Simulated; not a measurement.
A: Sn (space group I4/mmm), a = b = 7.9989 Å, c = 4.6276 Å, α = β = γ = 90.00°
B: VSi2 (space group P6_422), a = 4.5232 Å, b = 4.5232 Å, c = 6.3200 Å, α = 90.00°, β = 90.00°, γ = 120.00°
C: Hf2S (space group P6_3/mmc), a = b = 3.3453 Å, c = 11.6712 Å, α = β = 90.00°, γ = 120.00°

Scan: energy against volume (even scaling of the relaxed cell, symmetry kept). One method and one kind of scan serve all of them; meshes and ranges differ. All were relaxed with their symmetry unable to fall. Hf2S is run without spin polarisation. Spin-orbit coupling is left out. This structure of Sn is hypothetical, made by putting tin on the sites of a known structure type; the measured ambient cells at hand have space group No. 141 or 227. This structure of Hf2S comes from the Materials Project and wasn't matched to a measured cell, so whether it has been observed is unchecked. VSi2 is run without spin polarisation.

### Question
Rank these by bulk modulus at fixed cell shape (fitted) (lowest first), as PBEsol (plane waves to 420 eV, PAW, scalar-relativistic) gives it.

### Answer
A (38.3 GPa), C (143 GPa), B (188 GPa)

(A scan under strain: stresses follow from slopes of the energy per volume, elastic moduli from its curvatures.)
